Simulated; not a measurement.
**CuS, settings compared**

input.yaml:

```yaml
crystal:
  lattice:
    - [4.98088741, 2.4904437, 2.4904437]
    - [2.4904437, 4.98088741, 2.4904437]
    - [2.4904437, 2.4904437, 4.98088741]
  atoms:
    - { symbol: Cu, position: [0.0, 0.0, 0.0] }
    - { symbol: Cu, position: [0.5, 0.5, 0.5] }
    - { symbol: S, position: [0.25, 0.25, 0.25] }
    - { symbol: S, position: [0.75, 0.75, 0.75] }
kpoints:
  mp_grid: { grid: [6, 6, 6], shift: [0, 0, 0] }
magnetization:
  spin_polarized: true
scf:
  occupations: { method: gaussian, width: 0.0159 }
hamiltonian:
  pseudopotentials: { kind: paw }
  xc: lda
basis:
  ecutwfc: 420
output:
  forces: true
  stress: true
  eigenvalues: true
relax:
  max_steps: 40
  cell: {}
```

Run with:

```bash
dft run input.yaml --threads 1 --pin off --max-ram 2560MiB --backend cpu --events-out ev --progress --plain --runs-dir out
```

Origin of the cell: a known structure type with other elements, at an estimated volume, so it need not be a known compound.

Output of this run (shortened):

```
SCF iter   1: F=—  HF=-14851.167113 eV  Δρ=4.66e-2  dr2=3.52e0  dr2_m=0.00e0  M=0.000 μB ∫|m|=0.000 μB
SCF iter   2: F=—  HF=-14849.811100 eV  Δρ=4.73e-2  dr2=6.82e-2  dr2_m=1.15e0  M=2.136 μB ∫|m|=2.137 μB  defer=33
SCF iter   3: F=—  HF=-14850.659587 eV  Δρ=3.05e-2  dr2=6.19e-2  dr2_m=4.69e-1  M=0.630 μB ∫|m|=0.654 μB  defer=31
SCF iter   4: F=—  HF=-14850.681442 eV  Δρ=2.90e-2  dr2=2.27e-1  dr2_m=2.17e-1  M=0.607 μB ∫|m|=0.619 μB  defer=40
SCF iter   5: F=—  HF=-14850.733106 eV  Δρ=2.15e-2  dr2=6.52e-2  dr2_m=1.41e-1  M=0.370 μB ∫|m|=0.391 μB  defer=66
[… 3 lines left out …]
SCF iter   9: F=—  HF=-14850.740116 eV  Δρ=5.64e-4  dr2=4.57e-4  dr2_m=0.00e0  M=0.000 μB ∫|m|=0.000 μB  defer=33
SCF iter  10: F=—  HF=-14850.740054 eV  Δρ=1.30e-4  dr2=2.91e-5  dr2_m=0.00e0  M=0.000 μB ∫|m|=0.000 μB  defer=33
SCF iter  11: F=—  HF=-14850.740039 eV  Δρ=3.22e-5  dr2=1.67e-6  dr2_m=0.00e0  M=0.000 μB ∫|m|=0.000 μB  defer=33
SCF iter  12: F=—  HF=-14850.740039 eV  Δρ=1.23e-5  dr2=2.52e-7  dr2_m=0.00e0  M=0.000 μB ∫|m|=0.000 μB  defer=33
SCF iter  13: F=-14850.740039 eV  HF=-14850.740039 eV  Δρ=1.60e-6  dr2=6.02e-9  dr2_m=0.00e0  M=0.000 μB ∫|m|=0.000 μB
relax step   1: F+E_penalty+E_count = -14850.740039 eV  Δ(F+E_penalty+E_count) = +0.000e0 eV  max|allowed force component| = 0.0 eV/Å  Δτ_max = 0.0000 Å  P = -13.704 GPa  Ω = 61.786 Å³  (2 SC […]
relax step   2: F+E_penalty+E_count = -14851.092675 eV  Δ(F+E_penalty+E_count) = -3.526e-1 eV  max|allowed force component| = 0.0 eV/Å  Δτ_max = 0.0000 Å  P = -5.397 GPa  Ω = 56.153 Å³  energ […]
relax step   3: F+E_penalty+E_count = -14851.131926 eV  Δ(F+E_penalty+E_count) = -3.925e-2 eV  max|allowed force component| = 0.0 eV/Å  Δτ_max = 0.0000 Å  P = +1.907 GPa  Ω = 53.015 Å³  energ […]
relax step   4: F+E_penalty+E_count = -14851.135907 eV  Δ(F+E_penalty+E_count) = -3.980e-3 eV  max|allowed force component| = 0.0 eV/Å  Δτ_max = 0.0000 Å  P = -0.025 GPa  Ω = 53.748 Å³  energ […]
relax step   5: F+E_penalty+E_count = -14851.133299 eV  Δ(F+E_penalty+E_count) = +2.607e-3 eV  max|allowed force component| = 0.0 eV/Å  Δτ_max = 0.0000 Å  P = -0.027 GPa  Ω = 53.748 Å³  stress off target by 3.50e-2 GPa […]
SCF 6 converged in 7 iterations: F = -14851.133299 eV  dr2 = 2.09e-12
basis re-selected at this cell: Δ(F+E_penalty+E_count) = +2.607e-3 eV, ΔP = -0.002 GPa vs the last step (what re-selecting the basis moved, of the pressure what is left beyond the Pulay corre […]
SCF converged after 7 iterations
Magnetization: 0.0000 μB (25.0000 up, 25.0000 down)
Absolute magnetization: 0.0000 μB (∫|ρ↑−ρ↓|)
Spin contamination: 0.0000 ħ² per cell (⟨S²⟩ above its minimum at these occupations)
Per-site moments (μB) at R_I (Å): [(0.0, 0.980683), (0.0, 0.980683), (0.0, 0.980683), (0.0, 0.980683)]
Free energy (F): -14851.133299 eV
Harris-Foulkes:  -14851.133299 eV  (|F-HF|=1.82e-12)
Internal energy: -14851.132827 eV  (E = F + TS)
E sigma→0 (E₀):  -14851.133063 eV
Entropy (-TS):   -0.000472 eV (-0.118 meV/atom)
Fermi energy:    12.557770 eV
--- Per-component energies (eV) ---
  E_band       = -811.636157
  E_kinetic    = 817.518572
  E_local      = -9963.487387  (includes V_loc(G=0)·N_el)
  E_nonlocal   = 852.088912
  E_hartree    = 4404.750661
  E_xc         = -372.088589
  E_vxc        = -408.406948  (∫ρ·V_xc dr)
  E_paw        = -4326.310460  (= ΣΔE_a)
  E_vpaw       = -918.851122  (= ΣTr[D̂ρ^β])
  E_aug_tail   = 0.000406  (compensation charges beyond the density's cutoff)
  E_ewald      = -6264.810658
  E_core_change = 1.205715  (= ΣΔE_core)
  E_smearing   = -0.000472  (= −TS)
  Σ components = -14851.133299   (vs F -14851.133299, Δ=0.00e0)
--- Forces (eV/Å), atoms counted from 1 ---
  atom   1  Cu     0.000000     0.000000     0.000000
  atom   2  Cu     0.000000     0.000000    -0.000000
  atom   3  S     -0.000000    -0.000000    -0.000000
  atom   4  S      0.000000    -0.000000    -0.000000
  max |Σ_I F_I| component: 0.0 eV/Å
--- Stress (GPa, compression-positive) ---
       -0.027384      -0.003823      -0.003823
       -0.003823      -0.027384      -0.003823
       -0.003823      -0.003823      -0.027384
  P = ⅓ Tr σ = -0.0274 GPa (-0.274 kbar)
--- Relaxed structure (4 steps of the walk, 4 accepted, 1 SCFs on fresh bases) ---
  F+E_penalty+E_count = -14851.133299 eV   max|allowed force component| = 0.0 eV/Å   (the final SCF, on the basis selected at the relaxed cell)
  cell:  # Å, volume = 53.7480 Å³
    - [4.765239, 2.393052, 2.393052]
    - [2.393052, 4.765239, 2.393052]
    - [2.393052, 2.393052, 4.765239]
  atoms:
    - { symbol: Cu, position: [0.0, 0.0, 0.0] }
    - { symbol: Cu, position: [0.500000, 0.500000, 0.500000] }
    - { symbol: S, position: [0.250000, 0.250000, 0.250000] }
    - { symbol: S, position: [0.750000, 0.750000, 0.750000] }
```

The same input was run again with these changes:

1. `relax.f_tol` default → 0.005; `relax.max_displacement` default → 0.1
2. `scf.occupations.method` gaussian → cold; `scf.occupations.width` 0.0159 → 0.2; `basis.xc_grid` default → 1
3. `scf.occupations.method` gaussian → methfessel_paxton; `scf.occupations.width` 0.0159 → 0.001
4. `scf.mixing.algorithm` default → broyden; `scf.mixing.beta` default → 0.2; `accuracy` default → low

```tsv
run	end	SCF iterations	volume (Å³/atom)	max force component (eV/Å)	moment (μB)	ΔE(σ→0) (meV/atom)
base	converged	46	13.44	0.000	0.00	0
1	converged	50	13.43	0.000	0.00	0.00
2	converged	46	13.43	0.000	0.00	-0.54
3	converged	53	13.43	0.000	0.02	0.01
4	converged	57	13.44	0.000	0.00	0.00
```

Energies are compared only where functional, datasets, charge and starting cell are the same.

Caveats of the base run: no moments, though an odd count or open d shells may carry them; spin is on but no moment was typed; the k mesh is coarse if the cell is a metal; the relaxation held the start's symmetry, so the end may be a saddle point.

Run 2: wide smearing.

The base run ran for 30 s of wall time on 1 CPU thread(s) of a shared host, from the program's own first density.
